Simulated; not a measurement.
# LuH2: a bulk modulus from differences

The cell was reached from a generator's guess, though it ends in a space group that the part of the Crystallography Open Database at hand lists for this formula.

These are results of DFT PBE, scalar-relativistic, plane waves, PAW, not measurements. Plane waves to 420 eV, a 12×12×12 mesh through Γ for the 3-atom cell and 0.10 eV Gaussian smearing; no spin polarisation.

```yaml
crystal:
  lattice:
    - [0.00000, 2.50971, 2.50971]
    - [2.50971, 0.00000, 2.50971]
    - [2.50971, 2.50971, 0.00000]
  atoms:
    - { symbol: Lu, position: [0.00000, 0.00000, 0.00000] }
    - { symbol: H, position: [0.25000, 0.25000, 0.25000] }
    - { symbol: H, position: [0.75000, 0.75000, 0.75000] }
```

The cell was set to several volumes, with shape and atoms relaxed at each where symmetry leaves them free. Pressure is positive in compression, and energies count from the lowest row. No row has a gap on its mesh.

| row | V (Å³/atom) | P (GPa) | ΔE (meV/atom) |
| --- | --- | --- | --- |
| 1 | 9.274 | 14.91 | 53.1 |
| 2 | 9.590 | 10.32 | 28.3 |
| 3 | 9.906 | ? | ? |
| 4 | 10.222 | 2.95 | 2.8 |
| 5 | 10.539 | 0.00 | 0.0 |
| 6 | 10.855 | -2.55 | 2.6 |
| 7 | 11.171 | -4.76 | 9.9 |
| 8 | 11.592 | -7.26 | 25.8 |

Question: Find B = −V·ΔP/ΔV from rows 4 and 6 and from rows 1 and 2, and from the two its slope B′ and its value B0 at zero pressure.

Answer: Rows 4 and 6 give −(10.222 + 10.855)/2 × (-2.55 − (2.95))/(10.855 − 10.222) = 91.6 GPa at a mean pressure of 0.20 GPa. Rows 1 and 2 give −(9.274 + 9.590)/2 × (10.32 − (14.91))/(9.590 − 9.274) = 137.0 GPa at a mean pressure of 12.62 GPa. So B′ = (137.0 − 91.6)/(12.62 − (0.20)) = 3.66 and B0 = 91.6 − 3.66 × (0.20) = 90.9 GPa. A third-order Birch–Murnaghan fit to all the energies gives B0 = 91.4 GPa and B′ = 3.8.

Question: Estimate the pressure and energy of row 3.

Answer: From row 5, V0 = 10.539 × (1 + (0.00)/90.9) = 10.539 Å³/atom. Murnaghan's form P = (B0/B′)·[(V0/V)^B′ − 1] gives (90.9/3.66) × [(10.539/9.906)^3.66 − 1] = 6.32 GPa; the computed pressure is 6.36 GPa, so the estimate is off by -0.04 GPa. The work of compression from row 4, with the mean of the two pressures, gives ΔE = 2.8 + (6.32 + 2.95)/2 × (10.222 − 9.906)/160.2 × 1000 = 11.9 meV/atom (1 eV/Å³ = 160.2 GPa); the computed value is 11.9 meV/atom.

The cell is a metal run without spin; a magnetic state may lie lower. All volumes keep the k mesh of the relaxed cell. A later test with randomly moved atoms came back to the same energy, though modes that don't fit the test's cell weren't probed.

Wall times with 3 atoms in the input, where recorded: PBE single point (7 runs), 4.9 to 8.1 s each; PBE cell relaxation (2 runs), 25 to 67 s each. They ran on one thread of Intel Xeon at 2.5 GHz (Skylake/Cascade Lake). Launch command: `dft run input.yaml --threads 1 --pin off --max-ram 2560MiB --backend cpu --events-out ev --progress --plain --runs-dir out`. The times give a sense of scale, and aren't a controlled comparison. The hosts were shared, so the times are rough. The program was a development build.
